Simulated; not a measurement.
Crystals of one structure type (zinc blende) and one family of elements, relaxed and computed with plane-wave PAW PBEsol.

```json
[
 {"crystal": "InP", "gap (eV)": "0.57", "ε∞": "11.6"},
 {"crystal": "BAs", "gap (eV)": "1.08", "ε∞": "?"},
 {"crystal": "AlSb", "gap (eV)": "1.14", "ε∞": "11.8"},
 {"crystal": "AlAs", "gap (eV)": "1.34", "ε∞": "9.52"},
 {"crystal": "AlP", "gap (eV)": "1.45", "ε∞": "8.30"},
 {"crystal": "AlN", "gap (eV)": "3.19", "ε∞": "4.65"},
 {"crystal": "BN", "gap (eV)": "4.30", "ε∞": "4.63"}
]
```

Task: Fit a straight line to ln ε∞ against ln E_g and predict the withheld value.

Result: Least squares on the 6 shown rows: ln ε∞ = -0.55 × ln E_g + (2.321), with a scatter of 14 %. For BAs this gives 9.76. The run itself gave 9.87, within the scatter.

All cells were relaxed under the symmetry of their starts (and spin orders); stability against distortions was not tested throughout. Spin–orbit coupling is left out wherever it is not named.

Potentials: the later of the program's two PAW sets.
